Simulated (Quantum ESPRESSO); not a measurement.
# Quadrupole interaction in K2CO3 (changed cell)

```
CELL_PARAMETERS angstrom
      5.79955     0.00000     0.00000
     -2.89978     5.02256     0.00000
      0.00000     0.00000     6.67954
ATOMIC_POSITIONS crystal
  K  0.66667 0.33333 0.75000
  K  0.33333 0.66667 0.25000
  K  0.00000 0.00000 0.50000
  K  0.00000 0.00000 0.00000
  C  0.33333 0.66667 0.75000
  C  0.66667 0.33333 0.25000
  O  0.59170 0.79585 0.75000
  O  0.40830 0.20415 0.25000
  O  0.79585 0.59170 0.25000
  O  0.20415 0.40830 0.75000
  O  0.20415 0.79585 0.75000
  O  0.79585 0.20415 0.25000
```
The cell was made here from a computed Materials Project entry: strained by -2 % along the unique axis and by +1 % across it, atoms relaxed (PBE without dispersion, pw.x of a modified build of Quantum ESPRESSO, symmetry kept). The parent is K2CO3 in P6₃/mmc; whether this form has been observed was not checked. Stability against distortions was not tested.

Principal values are ordered |Vxx| ≤ |Vyy| ≤ |Vzz|, η = (Vxx − Vyy)/Vzz, and C_Q = eQVzz/h is given by its size. Cores are frozen. Against all-electron runs on small test molecules, this scheme's |Vzz| missed by +10 % on K, +9 % on C, −2 to +6 % on O. Where η passes 0.9 the sign of Vzz means little.

Quadrupole moments taken as inputs (sizes, barn, from the tables of PySCF and pymatgen): ³⁹K 0.0585, ¹⁷O 0.0256.

### Question
What do the calculations give at each independent site (field gradients by a PBE PAW density (pw.x of Quantum ESPRESSO, JTH datasets) with the all-electron reconstruction of Petrilli and co-workers, 22.5 Ha, k-mesh 5×5×4 through Γ)?

### Answer
| site | site symmetry | Vzz (10²¹ V/m²) | η_Q | ∣C_Q∣ (MHz) |
|---|---|---|---|---|
| K1 (atoms 1, 2) | -6m2 | 3.96 | 0.00 | 5.61 (³⁹K) |
| K2 (atoms 3, 4) | -3m | under 0.2 | – | under 0.27 (³⁹K) |
| C (atoms 5, 6) | -6m2 | 3.56 | 0.00 | – |
| O (atoms 7, 8, 9, 10, 11, 12) | mm2 | -11.79 | 0.98 | 7.30 (¹⁷O) |
